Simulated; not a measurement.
A starting guess for Si2W:

```
CELL_PARAMETERS angstrom
      0.00000     4.10716     4.24796
      2.38468     0.00000     4.24796
      2.38468     4.10716     0.00000
ATOMIC_POSITIONS crystal
  Si 0.66350 0.33650 0.66350
  Si 0.33650 0.66350 0.33650
  Si 0.58650 0.91350 0.58650
  Si 0.91350 0.58650 0.91350
  W  0.00000 0.00000 0.00000
  W  0.25000 0.25000 0.25000
```

Problem. What pressure and largest force component does PBE (plane waves, PAW) find here?

Solution. -1.5 GPa and 0.21 eV/Å.

Problem. Cell and atoms are relaxed under the start's symmetry. What changes?

Solution. The volume shrinks by 1.6 % and the energy changes by -32 meV/atom; space group Fddd. Structure at the end of this first relaxation, on a coarse k-mesh:
```
CELL_PARAMETERS angstrom
      0.00000     3.96161     4.50139
      2.29516     0.00000     4.50139
      2.29516     3.96161     0.00000
ATOMIC_POSITIONS crystal
  Si 0.66390 0.33610 0.66390
  Si 0.33610 0.66390 0.33610
  Si 0.58610 0.91390 0.58610
  Si 0.91390 0.58610 0.91390
  W  0.00000 0.00000 0.00000
  W  0.25000 0.25000 0.25000
```

A made-up cell: these elements were put on the sites of a structure type; neither database checked (COD, Materials Project) lists it. It is not the phase usual at ambient conditions (space group No. 139). The PBE relaxation kept the symmetry of its start; whether a distortion lowers the energy is not shown. The run is not spin-polarised. Spin–orbit coupling is left out wherever it is not named.

Potentials: the later of the program's two PAW sets.
